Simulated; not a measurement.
## PtCCl2O, one structure, two calculations

Cell: a COD entry (perhaps calculated rather than measured), ions relaxed with PBE at fixed cell.

Space group P4_2/m (No. 84); a = 11.1830, c = 3.5250 Å.

| site | Wyckoff | site symmetry | x | y | z |
| --- | --- | --- | --- | --- | --- |
| Pt | 4j | m.. | 0.3861 | 0.1099 | 0.0000 |
| C | 4j | m.. | 0.2233 | 0.1175 | 0.0000 |
| Cl9 | 4j | m.. | 0.5985 | 0.1023 | 0.0000 |
| Cl13 | 4j | m.. | 0.3931 | 0.3138 | 0.0000 |
| O | 4j | m.. | 0.1207 | 0.1242 | 0.0000 |

One atom of each set is listed.

First run. Method: Kohn–Sham DFT, PBE, plane waves and PAW, scalar-relativistic, 420 eV cutoff, Γ-centred 3×3×9 k-points, Fermi–Dirac smearing 0.05 eV.

| site | V_zz (10²¹ V/m²) | η |
| --- | --- | --- |
| Pt | 9.39 | 0.81 |
| C | -5.55 | 0.08 |
| Cl9 | -20.0 | 0.51 |
| Cl13 | 34.7 | 0.03 |
| O | -0.76 | 0.90 |

Second run. The same atoms and settings, except that the functional is r2SCAN and the cutoff is 500 eV.

Task: Given the first result, estimate the second.

Result: 

```
site    V_zz     η  change of V_zz
  Pt    7.58  0.22           -1.81
   C   -6.10  0.08           -0.55
 Cl9  -19.07  0.55           +0.94
Cl13    34.1  0.03           -0.51
   O    0.63  0.96               –
```

The largest change of V_zz along a kept axis is on Pt, from 9.39 to 7.58. In per cent, |V_zz| changes by -19 on Pt, +10 on C, -5 to -1 on Cl (all sites that start above 0.5, bar those whose gradient vanishes or changes sign or whose main axis turns by over 40°). On Pt V_xx and V_yy change places (or their axes turn by over 50°), so the two values of η hide a larger change. On O the largest principal value lies along another axis in the second run, so the two V_zz can't be compared directly.

Spin–orbit coupling is left out, which by the program's warning shifts gradients at and beside heavy atoms such as Pt by some per cent, and by up to a factor of two. The database positions were far from equilibrium, so the relaxed structure may not be the compound's real one.
For the second run: The largest force is 1.0 eV/Å, so the atoms aren't at the calculated equilibrium and relaxing them would move these values. With these PAW files V_zz is typically within 2 to 3 % of all-electron values, but misses above 10 % occur on Pt.

Cost: of two timed runs behind this (inputs of 20 atoms), the shorter took 73 s of wall time and the longer 2 min, on 2 threads of Arm Neoverse V2. Launch command: `dft run input.yaml --threads 2 --pin off --max-ram 5120MiB --backend cpu --events-out ev --progress --plain --runs-dir out`. The hosts were shared, so the times are rough. The program was a development build.
